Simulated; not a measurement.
Cs₂NaYI₆ (Fm-3m), zone-centre modes

Level of theory: DFT PBE, scalar-relativistic, plane waves, PAW. The runs took a 420 eV cutoff, a Γ-centred 4×4×4 mesh and Gaussian smearing (0.05 eV). No spin polarisation.

Reference structure (relaxed at this level; it needn't be the usual structure):

```
CELL_PARAMETERS angstrom
0.00000 6.19651 6.19651
6.19651 0.00000 6.19651
6.19651 6.19651 0.00000
ATOMIC_POSITIONS crystal
Cs 0.75000 0.75000 0.75000
Cs 0.25000 0.25000 0.25000
Na 0.50000 0.50000 0.50000
Y 0.00000 0.00000 0.00000
I 0.75602 0.24398 0.24398
I 0.24398 0.24398 0.75602
I 0.24398 0.75602 0.75602
I 0.24398 0.75602 0.24398
I 0.75602 0.24398 0.75602
I 0.75602 0.75602 0.24398
```

Harmonic modes by finite displacements of 0.02 Å, without the LO–TO term.

Question: At this geometry, is the structure stable against these modes?

Answer: No: 3 modes are unstable, the strongest at 19i cm⁻¹.

Question: List the wavenumbers in cm⁻¹.

Answer: 19i, 19i, 19i, 0, 0, 0, 17, 17, 17, 19, 19, 19, 28, 28, 28, 52, 52, 52, 53, 53, 53, 92, 92, 123, 128, 128, 128, 158, 158, 158.

A run of the PBE phonon calculation behind this took 2.2 min of wall time on 2 threads of Arm Neoverse V2, with a peak memory of 1.3 GiB. Command: `dft run input.yaml --threads 2 --pin off --max-ram 5120MiB --backend cpu --events-out ev --progress --plain --runs-dir out`. The host was shared with other jobs. The program was a development build.
